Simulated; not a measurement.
MgS (zinc blende, F-43m) at seven volumes, plane-wave PAW PBE, scaled uniformly. One row is withheld.

| V (Å³/atom) | P (GPa) | gap on the k-mesh (eV) |
|---|---|---|
| 21.038 | 6.31 | 3.81 |
| 21.731 | ? | ? |
| 22.425 | 1.79 | 3.52 |
| 23.118 | 0.00 | 3.37 |
| 23.812 | -1.54 | 3.23 |
| 24.505 | -2.86 | 3.09 |
| 25.199 | -3.99 | 2.97 |

Problem. Fit the shown pressures and predict the withheld one.

Solution. P = (3/2)B₀(x^(7/2) − x^(5/2))[1 + (3/4)(B′ − 4)(x − 1)] with x = (V₀/V)^(2/3). Least squares on the six rows gives V₀ = 23.118 Å³/atom, B₀ = 55.2 GPa, B′ = 4.08. At V = 21.731, x = 1.0421 and P = 3.88 GPa. The run itself gave 3.87 GPa.

Problem. Do the same for the gap.

Solution. A parabola in y = ln(V/V₀) gives E_g = 3.37 + (-4.7)y + (0)y² eV; at y = -0.0619 that is 3.66 eV. The run gave 3.68 eV.

A made-up cell: these elements were put on the sites of a structure type; the Crystallography Open Database copy checked does not list it. COD files the formula under space group No. 225, so this cell is another polymorph or a model. Its standing as an ambient phase is unchecked. The PBE relaxation kept the symmetry of its start; phonons on a q-mesh show no instability.

Potentials: the later of the program's two PAW sets.
